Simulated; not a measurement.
# Settings compared: BPb

Launch command:

```bash
dft run input.yaml --threads 1 --pin off --max-ram 2560MiB --backend cpu --events-out ev --progress --plain --runs-dir out
```

Input:

```yaml
crystal:
  lattice:
    - [4.331758, 0.0, 0.0]
    - [0.0, 4.331758, 0.0]
    - [0.0, 0.0, 4.227546]
  atoms:
    - { symbol: B, position: [0.0, 0.0, 0.0] }
    - { symbol: B, position: [0.5, 0.5, 0.0] }
    - { symbol: Pb, position: [0.0, 0.5, 0.3918] }
    - { symbol: Pb, position: [0.5, 0.0, 0.6082] }
  symmetry: { tolerance: 0.0003 }
kpoints:
  mp_grid: { grid: [4, 4, 4], shift: [0, 0, 0] }
magnetization:
  spin_polarized: false
scf:
  occupations: { method: gaussian, width: 0.082 }
hamiltonian:
  pseudopotentials: { kind: paw }
  xc: pbe
basis:
  ecutwfc: 420
output:
  forces: true
  stress: true
  eigenvalues: true
  write_density: true
  write_potential: true
  elf: true
  volumetric_format: npy
```

Origin of the cell: a known structure type with other elements, at an estimated volume, so it need not be a known compound.

Output of this run (shortened):

```
Pseudopotentials: kind: paw
Pseudopotential: B, paw, valence charge 3, recommended cutoff 420 eV (normal), B.paw
Pseudopotential: Pb, paw, valence charge 14, recommended cutoff 420 eV (normal), Pb.paw
Functional definition: PBE
  exchange = pbe_x(kappa = kappa, mu = beta*pi^2/3)
  correlation = pbe_c(beta = beta)
Crystal: 4 atoms, lattice volume = 79.326 Å³
Basis set: ecut = 420 eV, 1543 PW (Γ), exchange–correlation on 60×60×60 points (8 copies of the dense FFT grid, shifted against one another)
Bands: 21, of which v1, the nominal top of the filled ones, is band 17 counted from 1 (16 counted from 0)
Symmetry: 16 space group operations
Space group: P4/nmm (ITA 129), of the structure as read, at distance tolerance 1.3e-3 Å
k-points: 18 of 64
[… 4 lines left out …]
Initial density: superposition of atomic densities (neutral atoms: chi_scale 0, normalization atom), corrected by the library's trained network
Functional: x = pbe(κ = 0.804, μ = 0.219515), c = pbe(β = 0.066725)
SCF iter   1: F=—  HF=-24117.990646 eV  Δρ=2.82e-3  dr2=7.65e-3
SCF iter   2: F=—  HF=-24117.988325 eV  Δρ=1.49e-3  dr2=1.61e-3
SCF iter   3: F=—  HF=-24117.988495 eV  Δρ=3.88e-4  dr2=1.00e-4
SCF iter   4: F=—  HF=-24117.988512 eV  Δρ=1.00e-4  dr2=9.01e-6
SCF iter   5: F=—  HF=-24117.988499 eV  Δρ=3.11e-5  dr2=8.68e-7
SCF iter   6: F=-24117.988499 eV  HF=-24117.988499 eV  Δρ=6.16e-6  dr2=4.50e-8
SCF 1 converged in 6 iterations: F = -24117.988499 eV  dr2 = 4.50e-8
SCF converged after 6 iterations
Free energy (F): -24117.988499 eV
Harris-Foulkes:  -24117.988499 eV  (|F-HF|=9.39e-9)
Internal energy: -24117.972715 eV  (E = F + TS)
E sigma→0 (E₀):  -24117.980607 eV
Entropy (-TS):   -0.015784 eV (-3.946 meV/atom)
Fermi energy:    9.702958 eV
--- Per-component energies (eV) ---
  E_band       = -68.482093
  E_kinetic    = 652.974841
  E_local      = -2197.202373  (includes V_loc(G=0)·N_el)
  E_nonlocal   = 730.171286
  E_hartree    = 877.986834
  E_xc         = -498.517605
  E_vxc        = -331.932308  (∫ρ·V_xc dr)
  E_paw        = -20970.436003  (= ΣΔE_a)
  E_vpaw       = -678.471789  (= ΣTr[D̂ρ^β])
  E_aug_tail   = 0.000092  (compensation charges beyond the density's cutoff)
  E_ewald      = -2712.949788
  E_smearing   = -0.015784  (= −TS)
  Σ components = -24117.988499   (vs F -24117.988499, Δ=0.00e0)
--- Forces (eV/Å), atoms counted from 1 ---
  atom   1  B      0.000000     0.000000    -0.000000
  atom   2  B     -0.000000     0.000000     0.000000
  atom   3  Pb    -0.000000     0.000000    -0.997744
  atom   4  Pb    -0.000000     0.000000     0.997744
  max |Σ_I F_I| component: 1.11e-16 eV/Å
--- Stress (GPa, compression-positive) ---
        1.311795       0.000000       0.000000
        0.000000       1.311795      -0.000000
        0.000000      -0.000000      -2.355987
  P = ⅓ Tr σ = 0.0892 GPa (0.892 kbar)
```

The same input was run again with these changes:

1. `basis.ecutrho_ratio` default → 8
2. `scf.lower_state_search` default → "off"
3. `crystal.symmetry` { tolerance: 0.0003 } → { detect: false }; `basis.ecutwfc` 420 → "300 eV"; `scf.initial_density.chi_scale` default → 0.1
4. `magnetization` { spin_polarized: false } → default; `crystal.atoms[0].spin` default → 2.0; `scf.max_iter` default → 75; typed moments: B1 2

| run | end | SCF iterations | P (GPa) | max force component (eV/Å) | moment (μB) | ΔE(σ→0) (meV/atom) |
| --- | --- | --- | --- | --- | --- | --- |
| base | converged | 6 | 0.09 | 0.998 | – | 0 |
| 1 | converged | 6 | 0.09 | 0.998 | – | 0.00 |
| 2 | converged | 6 | 0.09 | 0.998 | – | 0.00 |
| 3 | converged | 7 | 0.07 | 0.996 | – | 35.99 |
| 4 | input refused | 0 | – | – | – | – |

Energies are compared only where functional, datasets, charge and starting cell are the same.

Not properties of the system: run 3 (too coarse or loose: `basis.ecutwfc` = "300 eV").

Caveats of the base run: no spin-orbit coupling, though heavy elements are present; the k mesh is coarse if the cell is a metal.

Run 3: the cutoff lies below the datasets' advice.

The base run took 3 s on 1 thread of AMD EPYC 7R43 64-Core Processor (Zen 3), on a shared host, peak memory 0.46 GiB, from the program's own first density.
